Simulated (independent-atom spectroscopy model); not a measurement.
## Data sheet for Ca₅Sb₃ from an independent-atom model

Density 3.786 g/cm³ (from a cell in the Crystallography Open Database); formula mass 566 g/mol; mass fractions Ca 35.4 %, Sb 64.6 %.

**Electron mean free paths.** Computed with TPP-2M (inelastic) and free-atom Dirac partial waves (elastic, transport); the effective attenuation length for overlayers is L = λ(1 − 0.738 ω) with albedo ω = λ/(λ + λ_tr). The TPP-2M gap parameter is set to 0, which shortens the paths if the solid is an insulator. Both formulas are extrapolated above 2 keV.

TPP-2M valence count per formula unit: 25; free-electron plasmon energy 11.8 eV.

| energy (eV) | inelastic λ (nm) | elastic (nm) | transport (nm) | albedo | attenuation length (nm) |
| --- | --- | --- | --- | --- | --- |
| 300 | 1.11 | 0.667 | 2.46 | 0.312 | 0.858 |
| 431 | 1.43 | 0.804 | 3.48 | 0.292 | 1.12 |
| 700 | 2.04 | 1.04 | 5.78 | 0.261 | 1.65 |
| 796 | 2.25 | 1.12 | 6.74 | 0.250 | 1.84 |
| 1000 | 2.68 | 1.28 | 8.84 | 0.233 | 2.22 |
| 2000 | 4.64 | 1.93 | 21.8 | 0.175 | 4.04 |
| 5000 | 9.87 | 3.51 | 81.6 | 0.108 | 9.09 |
| 10000 | 17.7 | 5.73 | 237 | 0.070 | 16.8 |

**X-ray optical constants.** With n = 1 − δ + iβ, δ and β are computed by summing Henke factors over the formula unit; they are rough near edges. The attenuation length counts photoabsorption alone, and no critical angle is given where β exceeds 0.3 δ.

```csv
hν (eV),δ,β,attenuation length (μm),critical angle (°)
72.7,2.993e-02,3.834e-02,0.0354,–
91.84,3.357e-02,2.768e-02,0.0388,–
115,2.771e-02,9.725e-03,0.0882,–
199,6.859e-03,1.685e-03,0.294,6.71
676.8,1.052e-03,7.663e-04,0.190,–
2984.3,7.158e-05,6.450e-06,5.13,0.686
6750,1.541e-05,1.932e-06,7.57,0.318
8047.8,1.093e-05,1.011e-06,12.1,0.268
9251.7,8.286e-06,6.020e-07,17.7,0.233
22162.9,1.418e-06,2.216e-08,201,0.0965
```

The total electron density is 1.02 per Å³.

**Core-loss edges.** Calculated core-loss signals from Born partial cross sections, each subshell integrated from its own tabulated edge; fine structure, white lines and giant resonances are missing. Listed are K, p, d and f edges from 35 to 3200 eV; where a pair is split by more than 0.35 of the window only the lower edge is given, and overlap of windows is ignored.

Conditions: 300 keV beam, collection semi-angle 10 mrad, window 100 eV.

```csv
edge (eV),assignment,relative intensity,cross section (b)
96,"Sb N2,3",89.7,15700
346,"Ca L2,3",100.0,10500
528,"Sb M4,5",52.0,9080
766,Sb M3,3.3,573
```

**Photoelectron survey.** Peak areas are calculated for a homogeneous solid (computed cross sections, dipole angular factors, TPP-2M paths, tabulated binding energies of the elements, no chemical shifts). The TPP-2M gap parameter is set to 0, which shortens the paths if the solid is an insulator. Listed are full shells bound by more than 14 eV, with kinetic energy above 150 eV and area above 1 % of the strongest (a doublet is listed only if both partners pass the cuts on binding and kinetic energy, and then whole if its stronger partner passes 1 %); Auger lines and the 2s levels of N, O and F are left out, and shallow levels are bands in real solids.

Conditions: photon energy 1486.7 eV, 45° between source and analyser.

Peaks as binding energy (eV) (assignment, relative intensity): 25.4 (Ca 3p, 7.1), 32.1 (Sb 4d5/2, 15.6), 33.3 (Sb 4d3/2, 10.8), 44.3 (Ca 3s, 4.4), 95.6 (Sb 4p, 22.1), 153.2 (Sb 4s, 6.0), 346.2 (Ca 2p3/2, 38.2), 349.7 (Ca 2p1/2, 19.6), 438.4 (Ca 2s, 25.7), 528.2 (Sb 3d5/2, 100.0), 537.5 (Sb 3d3/2, 68.6), 766.4 (Sb 3p3/2, 47.1), 812.7 (Sb 3p1/2, 21.8), 940.0 (Sb 3s, 12.4).
